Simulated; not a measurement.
## Settings compared: LaI

The input file (plane waves):

```yaml
crystal:
  lattice:
    - [0.0, 3.300688, 3.300688]
    - [3.300688, 0.0, 3.300688]
    - [3.300688, 3.300688, 0.0]
  atoms:
    - { symbol: La, position: [0.0, 0.0, 0.0] }
    - { symbol: I, position: [0.5, 0.5, 0.5] }
  symmetry: { tolerance: 0.0003 }
kpoints:
  mp_grid: { grid: [5, 5, 5], shift: [0, 0, 0] }
magnetization:
  spin_polarized: false
scf:
  occupations: { method: fermi_dirac }
hamiltonian:
  pseudopotentials: { kind: paw }
  xc: r2scan
basis:
  ecutwfc: 500
output:
  forces: true
  stress: true
  eigenvalues: true
  write_density: true
  write_potential: true
  elf: true
  volumetric_format: npy
```

The command:

```bash
dft run input.yaml --threads 1 --pin off --max-ram 2560MiB --backend cpu --events-out ev --progress --plain --runs-dir out
```

Origin of the cell: a known structure type with other elements, at an estimated volume, so it need not be a known compound.

The smearing width isn't typed, so it takes its default of 0.1 eV.

Output of this run (shortened):

```
Pseudopotentials: kind: paw
Pseudopotential: La, paw, valence charge 11, recommended cutoff 500 eV (meta_gga), La.paw
Pseudopotential: I, paw, valence charge 17, recommended cutoff 500 eV (meta_gga), I.paw
Functional definition: r2SCAN
  exchange = r2scan_x(k0 = k0, k1 = k1, a1 = a1)
  correlation = r2scan_c
Crystal: 2 atoms, lattice volume = 71.919 Å³
Basis set: ecut = 500 eV, 1837 PW (Γ), exchange–correlation on 144×144×144 points (64 copies of the dense FFT grid, shifted against one another)
Bands: 18, of which v1, the nominal top of the filled ones, is band 14 counted from 1 (13 counted from 0)
Symmetry: 48 space group operations
Space group: Fm-3m (ITA 225), of the structure as read, at distance tolerance 1.2e-3 Å
[… 7 lines left out …]
Initial density: superposition of atomic densities (neutral atoms: chi_scale 0, normalization atom), corrected by the library's trained network
Functional: x = r2scan, c = r2scan; τ floored in thin density (d = 2e-4 eV/Å³)
SCF iter   1: F=—  HF=-13794.831814 eV  Δρ=1.13e-2  dr2=1.06e-1  dr2_τ=3.42e-3
SCF iter   2: F=—  HF=-13794.859426 eV  Δρ=4.42e-3  dr2=1.63e-2  dr2_τ=1.51e-3
SCF iter   3: F=—  HF=-13794.856952 eV  Δρ=1.06e-3  dr2=8.09e-4  dr2_τ=2.81e-5
SCF iter   4: F=—  HF=-13794.857660 eV  Δρ=5.02e-4  dr2=2.22e-4  dr2_τ=3.04e-6
SCF iter   5: F=—  HF=-13794.857768 eV  Δρ=1.72e-4  dr2=3.32e-5  dr2_τ=1.47e-7
SCF iter   6: F=—  HF=-13794.857835 eV  Δρ=5.94e-5  dr2=3.65e-6  dr2_τ=2.50e-8
SCF iter   7: F=—  HF=-13794.857840 eV  Δρ=2.44e-5  dr2=7.58e-7  dr2_τ=5.18e-9
SCF iter   8: F=-13794.857841 eV  HF=-13794.857841 eV  Δρ=9.28e-6  dr2=6.45e-8  dr2_τ=3.53e-10
SCF 1 converged in 8 iterations: F = -13794.857841 eV  dr2 = 6.45e-8
SCF converged after 8 iterations
Free energy (F): -13794.857841 eV
Harris-Foulkes:  -13794.857841 eV  (|F-HF|=3.37e-8)
Internal energy: -13794.784118 eV  (E = F + TS)
E sigma→0 (E₀):  -13794.820980 eV
Entropy (-TS):   -0.073723 eV (-36.861 meV/atom)
Fermi energy:    11.592071 eV
--- Per-component energies (eV) ---
  E_band       = -415.979047
  E_kinetic    = 380.120589
  E_local      = -2284.788015  (includes V_loc(G=0)·N_el)
  E_nonlocal   = 6.108531
  E_hartree    = 1129.098083
  E_xc         = -252.074230
  E_vxc        = -298.154054  (∫ρ·V_xc dr)
  E_paw        = -10278.677337  (= ΣΔE_a)
  E_vpaw       = -493.363105  (= ΣTr[D̂ρ^β])
  E_aug_tail   = -0.000068  (compensation charges beyond the density's cutoff)
  E_vtau       = 15.898811  (kinetic-family band-sum trace: ∫τ·v_τ [+ j·A + Jᵃ·Aᵃ] dr)
  E_ewald      = -2494.713238
  E_core_change = 0.141565  (= ΣΔE_core)
  E_smearing   = -0.073723  (= −TS)
  Σ components = -13794.857841   (vs F -13794.857841, Δ=0.00e0)
--- Forces (eV/Å), atoms counted from 1 ---
  atom   1  La    -0.000000     0.000000     0.000000
  atom   2  I      0.000000    -0.000000     0.000000
  max |Σ_I F_I| component: 0.0 eV/Å
--- Stress (GPa, compression-positive) ---
       -2.418898       0.000000       0.000000
        0.000000      -2.418898      -0.000000
        0.000000       0.000000      -2.418898
  P = ⅓ Tr σ = -2.4189 GPa (-24.189 kbar)
```

The same input was run again with these changes:

1. `hamiltonian.hubbard` default → { sites: [{ species: La, l: f, u_eff: 5.0 }], double_counting: amf }
2. `scf.mixing.preconditioner` default → none
3. `scf.occupations.method` fermi_dirac → gaussian; `scf.occupations.width` default → 0.1
4. `scf.initial_density.chi_scale` default → 0.1; `scf.n_extra_bands` default → 32

| run | end | SCF iterations | P (GPa) | max force component (eV/Å) | gap on mesh (eV) | moment (μB) | ΔE(σ→0) (meV/atom) |
| --- | --- | --- | --- | --- | --- | --- | --- |
| base | converged | 8 | -2.42 | 0.000 | none | – | 0 |
| 1 | converged | 10 | -2.42 | 0.000 | none | – | – |
| 2 | converged | 8 | -2.42 | 0.000 | none | – | 0.00 |
| 3 | converged | 8 | -2.48 | 0.000 | none | – | 3.40 |
| 4 | converged | 10 | -2.42 | 0.000 | none | – | 0.00 |

Energies are compared only where functional, datasets, charge and starting cell are the same.

Caveats of the base run: no spin-orbit coupling, though heavy elements are present; the k mesh is coarse if the cell is a metal.

The base run took 4.6 s on 1 thread of Intel(R) Xeon(R) Platinum 8375C CPU @ 2.90GHz (Ice Lake) (shared host), peak memory 0.59 GiB, from the program's own first density.
